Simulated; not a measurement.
This is a known allotrope of Hf, reached from a generated start. Known forms of Hf include space group No. 194.

The end point of a relaxation of Hf. Space group Im-3m (No. 229), bcc (W type). These are r2SCAN (plane waves to 500 eV, PAW, scalar-relativistic) values and carry that method's errors.

Space group Im-3m (No. 229); a = 3.5389 Å, b = 3.5389 Å, c = 3.5389 Å, α = 90.00°, β = 90.00°, γ = 90.00°

```csv
atom,site,symmetry,x,y,z
Hf,2a,m-3m,0.0000,0.0000,0.0000
```
(The calculation used a cell of 1 atom; values per cell refer to that cell.)

Volume per atom: 22.16 Å³
Band gap: zero (metallic)
Density of states at the Fermi level: about 1.6 states/eV/atom (0.05 eV Fermi–Dirac broadening, 18×18×18 k-mesh)
Shortest distances: Hf–Hf 3.06 Å
k-mesh: 18×18×18

Band energies at high-symmetry points (eV from the Fermi level; labels of this space group; no spin-orbit coupling), from −5 eV up to 4.3 eV:

```csv
point,energies
Γ,1.75 1.75 1.75
H,-2.77 -2.77
N,-3.52 -0.43 0.94
P,-0.71 -0.71 -0.71
```

No spin polarisation in the result.

The run could not lose the symmetry of its start.
